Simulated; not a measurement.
Is this BaGe3W2 stable against decomposition?

Method: DFT PBE, scalar-relativistic, plane waves, PAW. Settings: cutoff 420 eV, Γ-centred meshes spaced at most about 0.3 Å⁻¹, and about 0.25 Å⁻¹ or finer for metals (2π included), Gaussian smearing. No spin polarisation.

The zero of energy is the elements' standard structures at the same level; no fitted shifts are applied.

Temperature and zero-point effects are left out. These runs have no spin–orbit coupling, which can matter for W.

The competitors are the elements and 11 reference phases of this chemical system (from databases or known types, among them Ba2Ge, Ba3Ge4, Ba3Ge5, Ba5Ge3, BaGe, BaGe2, BaGe3, BaGe5), relaxed at the same level; some compounds that the Crystallography Open Database lists (Ba7Ge39) aren't among them, so the margin is a lower bound.

The candidate was reached from: YbB2Ir3 type (P6/mmm) distorted into a subgroup.

```
Ba Ge W
1.0
     6.92690    0.00000    0.00000
    -3.46345    5.99887    0.00000
     0.00000    0.00000    3.21427
Ba Ge W
1 3 2
Direct
  0.00000 0.00000 0.33046
  0.50000 0.50000 0.02797
  0.50000 0.00000 0.02797
  0.00000 0.50000 0.02797
  0.33333 0.66667 0.54281
  0.66667 0.33333 0.54281
```

Question: Into what would it decompose?

Answer: Its formation energy is 0.317 eV/atom. The lowest competing mixture at this composition is this:

```tsv
phase	space group	source	share of atoms	ΔE_f (eV/atom)
Ge	-	element	0.1667	-0.0032
W	-	element	0.3333	0.000
BaGe2	Pnma (No. 62)	Materials Project	0.5000	-0.551
```

The lowest database cell of Ge (-0.0032) lies slightly below the reference, hence the non-zero entry.

The mixture lies at -0.276 eV/atom, and the candidate lies at least 0.59 eV/atom above it. The candidate matches no cell in the subsets of the Crystallography Open Database and the Materials Project at hand. A phase this far over the hull is unlikely to be made.
